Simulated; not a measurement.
Data sheet: HfGeO3 (DFT)

HfGeO3:
```yaml
crystal:
  lattice:
    - [3.99585, 0.00000, 0.00000]
    - [0.00000, 3.99585, 0.00000]
    - [0.00000, 0.00000, 4.24801]
  atoms:
    - { symbol: Hf, position: [0.50000, 0.50000, 0.56929] }
    - { symbol: Ge, position: [0.00000, 0.00000, 0.19000] }
    - { symbol: O, position: [0.00000, 0.50000, 0.45520] }
    - { symbol: O, position: [0.50000, 0.00000, 0.45520] }
    - { symbol: O, position: [0.50000, 0.50000, 0.02051] }
```

Space group P4mm (No. 99); conventional cell a = 3.9959 Å, b = 3.9959 Å, c = 4.2480 Å, α = 90.00°, β = 90.00°, γ = 90.00°.

Method: PBEsol (plane waves, PAW). The cell and atoms are relaxed at this level. Other levels are named where they apply.

### Cell and energy

```
Item                                                           Value
-----------------------------------------------------  -------------
Volume per atom                                             13.57 Å³
Density                                                   7.32 g/cm³
Formation energy from the elements (no fitted shifts)  -2.29 eV/atom
```

### Electronic structure

```
Item                                                                      Result
----------------------------------------  --------------------------------------
Band gap                                                      1.39 eV (indirect)
Valence-band maximum                                                        at X
Conduction-band minimum                                                     at Z
Smallest direct gap on the standard path                                 2.37 eV
Electron effective mass                   0.47, 0.58, 0.58 mₑ (principal values)
Hole effective mass                        0.44, 0.81, 1.6 mₑ (principal values)
```

### Dielectric response

```
Property                                                                   Value
----------------------------------------  --------------------------------------
Electronic dielectric constant ε∞ (DFPT)               6.29 (xx = yy), 5.39 (zz)
Born charges (a third of the trace)       Hf +5.12, Ge +3.55, O -2.94 to -2.79 e
```

The start of the workflow was typed in or built on a structure type; neither database checked (COD, Materials Project) lists it. Whether it is the stable phase at ambient conditions was not checked. The PBEsol relaxation kept the symmetry of its start; its stability against distortions is not shown here. The run is not spin-polarised. The references are the lowest solids computed at this level, not always the standard phases (solids in place of the gases). Scalar-relativistic: spin–orbit coupling is off unless named, which matters more the heavier the elements.

Potentials: the earlier of the program's two PAW sets. The files were generated under PBE; for other functionals the program regenerates the frozen cores, and for LDA and PBEsol the local potential too.
